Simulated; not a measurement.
Input file for the unnamed code:

Unnamed-code input:
```yaml
crystal:
  lattice:
    - [-2.186169998, 2.186169998, 5.2743290896]
    - [2.186169998, -2.186169998, 5.2743290896]
    - [2.186169998, 2.186169998, -5.2743290896]
  atoms:
    - { symbol: Eu, position: [0.0, 0.0, 0.0] }
    - { symbol: Ga, position: [0.6169469169, 0.6169469169, 0.0] }
    - { symbol: Ga, position: [0.3830530831, 0.3830530831, 0.0] }
    - { symbol: Ga, position: [0.75, 0.25, 0.5] }
    - { symbol: Ga, position: [0.25, 0.75, 0.5] }
kpoints:
  mp_grid: { grid: [13, 13, 13] }
hamiltonian:
  xc: r2scan
  pseudopotentials: { kind: paw }
magnetization: { spin_polarized: true }
scf:
  occupations: { method: gaussian, width: 0.1 }
relax:
  f_tol: 0.01
  max_steps: 60
  cell: { stress_tol: 0.008 }
output: { eigenvalues: true, populations: true }
```

Output (shortened):

```
Relaxation: its limit of steps is 60 (relax.max_steps)
Eu: projections on atomic orbitals take those of the free atom [Kr 4d10] 4f7 5s2 5p6 5d0 6s2, of charge +0.00 (hamiltonian.pseudopotentials.projection_atoms) …
Pseudopotentials: kind: paw
Pseudopotential: Eu, paw, valence charge 17
Pseudopotential: Ga, paw, valence charge 13
Functional definition: r2SCAN
Crystal: 5 atoms, lattice volume = 100.831 Å³
Basis set: ecut = 500 eV, 2523 PW (Γ), exchange–correlation on 180×180×180 points (64 copies of the dense FFT grid, shifted against one another)
Bands: 46, of which v1, the nominal top of the filled ones, is band 35 counted from 1 (34 counted from 0)
Symmetry: 16 space group operations
Space group: I4/mmm (ITA 139), of the structure as read, at distance tolerance 4.7e-5 Å
k-points: 196 of 2197
PAW frozen core: Eu, regenerated for the run's functional
PAW frozen core: Ga, regenerated for the run's functional
Initial density: superposition of atomic densities (chi_scale 0.1, normalization cell)
Initial wavefunctions: pseudopotential atomic-orbital guess
Eigensolver: davidson
Functional: x = r2scan, c = r2scan; τ floored in thin density (d = 2e-4 eV/Å³)
Mixer restart at iter 1: flushing history
all-band conjugate gradients solve this SCF's bands
spin=Collinear: Kerker preconditioning applied to the charge; magnetization (m = ρ↑ − ρ↓) channel mixes plain (no charge-response kernel on spin).
Mixer restart at iter 4: flushing history
SCF 1 converged in 19 iterations: F = -23943.822151 eV  dr2 = 3.10e-8
relax step   1: F+E_penalty+E_count = -23943.82215068 eV  Δ(F+E_penalty+E_count) = +0.000e0 eV  max|allowed force component| = 1.505e-3 eV/Å  Δτ_max = 0.0000 Å  P = +0.001 GPa  Ω = 100.831 Å³  (19 SCF iters, dr2 threshold 1.00e-7 eV, accepted)
density extrapolation: transplant  |δρ|_rms = 1.820e-1 e/Å³  SAD shift = 1.909e-3 e/Å³
Crystal: 5 atoms, lattice volume = 100.855 Å³
Initial density: handed on by an earlier stage of this run
Initial wavefunctions: those handed on with the density
spin=Collinear: Kerker preconditioning applied to the charge; magnetization (m = ρ↑ − ρ↓) channel mixes plain (no charge-response kernel on spin).
SCF 2 converged in 9 iterations: F = -23943.822171 eV  dr2 = 6.32e-9
relax step   2: F+E_penalty+E_count = -23943.82217102 eV  Δ(F+E_penalty+E_count) = -2.034e-5 eV  max|allowed force component| = 2.628e-3 eV/Å  Δτ_max = 0.0006 Å  P = -0.007 GPa  Ω = 100.855 Å³  energy of the carried Pulay correction = -9.960e-6 eV  (9 SCF …
density extrapolation: transplant  |δρ|_rms = 1.820e-1 e/Å³  SAD shift = 4.357e-4 e/Å³
Crystal: 5 atoms, lattice volume = 100.843 Å³
spin=Collinear: Kerker preconditioning applied to the charge; magnetization (m = ρ↑ − ρ↓) channel mixes plain (no charge-response kernel on spin).
SCF 3 converged in 8 iterations: F = -23943.822178 eV  dr2 = 4.03e-10
relax step   3: F+E_penalty+E_count = -23943.82217802 eV  Δ(F+E_penalty+E_count) = -6.999e-6 eV  max|allowed force component| = 3.480e-5 eV/Å  Δτ_max = 0.0002 Å  P =  0.000 GPa  Ω = 100.843 Å³  energy of the carried Pulay correction = -3.830e-6 eV  (8 SCF …
Crystal: 5 atoms, lattice volume = 100.843 Å³
Initial wavefunctions: pseudopotential atomic-orbital guess (no wavefunctions were taken with the density)
spin=Collinear: Kerker preconditioning applied to the charge; magnetization (m = ρ↑ − ρ↓) channel mixes plain (no charge-response kernel on spin).
SCF 4 converged in 11 iterations: F = -23943.822187 eV  dr2 = 9.65e-13
relax step   4: F+E_penalty+E_count = -23943.82218695 eV  Δ(F+E_penalty+E_count) = -8.929e-6 eV  max|allowed force component| = 3.305e-5 eV/Å  Δτ_max = 0.0000 Å  P = +0.000 GPa  Ω = 100.843 Å³  stress off target by 6.11e-4 GPa  SCF on the basis re-selected at …
the relaxation's final electronic state is not compared with the one that a single-point calculation of its input finds at the relaxed geometry …
SCF converged after 11 iterations
Stability not checked (another_mixer)
Magnetization: 6.9122 μB (37.9561 up, 31.0439 down)
Absolute magnetization: 7.1606 μB (∫|ρ↑−ρ↓|, with the PAW one-centre terms)
Spin contamination: 0.0800 ħ² per cell (⟨S²⟩ above its minimum at these occupations)
Per-site moments (μB) at R_I (Å): [(6.85496100705715, 1.3736006367003992), (-0.017570637720587392, 1.0172194058968007), (-0.017570637720587184, 1.0172194058968007), (-0.016597995312155927, 1.0716514747122738), (-0.016597995312156198, 1.0716514747122738)]
Free energy (F): -23943.822187 eV
Harris-Foulkes:  -23943.822187 eV  (|F-HF|=1.09e-11)
Internal energy: -23943.815783 eV  (E = F + TS)
E sigma→0 (E₀):  -23943.818985 eV
Entropy (-TS):   -0.006404 eV (-1.281 meV/atom)
Fermi energy:    11.443347 eV
--- Per-component energies (eV) ---
  E_band       = -102.377703
  E_kinetic    = 814.498730
  E_local      = -9053.087512  (includes V_loc(G=0)·N_el)
  E_nonlocal   = 2170.649641
  E_hartree    = 4154.937604
  E_xc         = -423.629607
  E_vxc        = -468.748482  (∫ρ·V_xc dr)
  E_paw        = -14412.174584  (= ΣΔE_a)
  E_vpaw       = -1901.989480  (= ΣTr[D̂ρ^β])
  E_aug_tail   = -0.000166  (compensation charges beyond the density's cutoff)
  E_vtau       = 26.424325  (kinetic-family band-sum trace: ∫τ·v_τ [+ j·A + Jᵃ·Aᵃ] dr)
  E_ewald      = -7192.678351
  E_core_change = -2.331536  (= ΣΔE_core)
  E_smearing   = -0.006404  (= −TS)
  E_closure    =  0.000000  (closes the sum)
  Σ components = -23943.822187   (vs F -23943.822187, Δ=0.00e0)
--- Forces (eV/Å), atoms counted from 1 ---
  atom   1  Eu     0.00000000     0.00000000     0.00000000
  atom   2  Ga     0.00000000     0.00000000    -0.00003305
  atom   3  Ga     0.00000000     0.00000000     0.00003305
  atom   4  Ga     0.00000000     0.00000000     0.00000000
  atom   5  Ga     0.00000000     0.00000000     0.00000000
  max |Σ_I F_I| component: 2.08e-17 eV/Å
--- Stress (GPa, compression-positive) ---
        0.000359       0.000000       0.000000
        0.000000       0.000359       0.000000
        0.000000       0.000000      -0.000611
  P = ⅓ Tr σ = 0.0000 GPa (0.000 kbar)
  The stress holds the Pulay correction. Without it, at fixed plane waves, as pw.x and ABINIT print it: P = -0.0793 GPa
  The stress includes an estimate of the error left by incomplete SCF convergence (largest component 0.0000 GPa).
--- Band table (eV; the first three rows and the last of 392) ---
  k-point 0 ↑: bands = ["-31.4487", "-9.6879", "-9.5986", "-9.5986", "-4.3587", "-4.3570", "-4.3147", "-4.3147", "-4.2699", "-4.2422", "-4.1499", "-4.1499", "-4.1307", "-4.0239", "-4.0079", "-3.9561", "-3.9426", "-3.9426", "-3.9310", "-3.9159", "-3.8829", …
  k-point 1 ↑: bands = ["-31.4484", "-9.6867", "-9.6047", "-9.6031", "-4.3636", "-4.3479", "-4.3145", "-4.3038", "-4.2728", "-4.2469", "-4.1787", "-4.1457", "-4.0990", "-4.0311", "-4.0086", "-3.9715", "-3.9454", "-3.9361", "-3.9310", "-3.9289", "-3.8825", …
  k-point 2 ↑: bands = ["-31.4476", "-9.6832", "-9.6206", "-9.6154", "-4.3703", "-4.3241", "-4.3149", "-4.2795", "-4.2787", "-4.2581", "-4.2097", "-4.1420", "-4.0662", "-4.0476", "-4.0141", "-4.0061", "-3.9535", "-3.9414", "-3.9258", "-3.9200", "-3.8986", …
  k-point 195 ↓: bands = ["-27.7742", "-7.1022", "-6.9658", "-6.9563", "-4.3807", "-4.3494", "-4.2577", "-4.2544", "-4.2530", "-4.2526", "-4.2303", "-4.1794", "-4.1734", "-4.1606", "-4.0451", "-3.9714", "-3.9687", "-3.9489", "-3.9127", "-3.9092", "-3.8674", …
  band table: 46 of 46 bands, residual norms ≤ 1.0e-3 eV
--- Relaxed structure (3 steps of the walk, 3 accepted, 1 SCFs on fresh bases) ---
  F+E_penalty+E_count = -23943.82218695 eV   max|allowed force component| = 3.305e-5 eV/Å   (the final SCF, on the basis selected at the relaxed cell)
to start a new deck from the relaxed geometry:
  cell:  # Å, volume = 100.8433 Å³
    - [-2.187262486326132, 2.187262486326132, 5.269691477292038]
    - [2.187262486326132, -2.187262486326132, 5.269691477292038]
    - [2.187262486326132, 2.187262486326132, -5.269691477292038]
  atoms:
    - { symbol: Eu, position: [0.0, 0.0, 0.0] }
    - { symbol: Ga, position: [0.6169891277868941, 0.6169891277868941, 0.0] }
    - { symbol: Ga, position: [0.383010872213106, 0.383010872213106, 0.0] }
    - { symbol: Ga, position: [0.7499999999999999, 0.25000000000000006, 0.49999999999999994] }
    - { symbol: Ga, position: [0.25000000000000006, 0.7499999999999999, 0.49999999999999994] }
--- Löwdin populations: 5 sites ---
  site symbol       q [e]    m [muB]
     0     Eu     16.6100     7.0394
     1     Ga     13.1482    -0.0390
     2     Ga     13.1482    -0.0390
     3     Ga     13.0107    -0.0256
     4     Ga     13.0107    -0.0256
  spilling = 0.001045 (of n_electrons = 69.000000)
```

Cost: about 11 core-minutes (a rough figure) on shared cores.

The first step of the workflow began from a Materials Project structure, measured or hypothetical; the Crystallography Open Database files this formula in space group No. 139, but the cells were not matched. Whether it is the stable phase at ambient conditions was not checked. Symmetry was held in the r²SCAN relaxation; whether a distortion lowers the energy is not shown. The run started spin-polarised, from site moments that are left out of the input above, and ended ferromagnetic, the only order run, not a proven ground state. The cell computed holds one magnetic atom, so no antiferromagnetic order was within reach. The 4f shell is in the valence, and the state reached may lie above the lowest one. No Hubbard U is applied. Spin–orbit coupling is left out wherever it is not named.

Potentials: the later of the program's two PAW sets.

The unnamed code is a plane-wave DFT program.
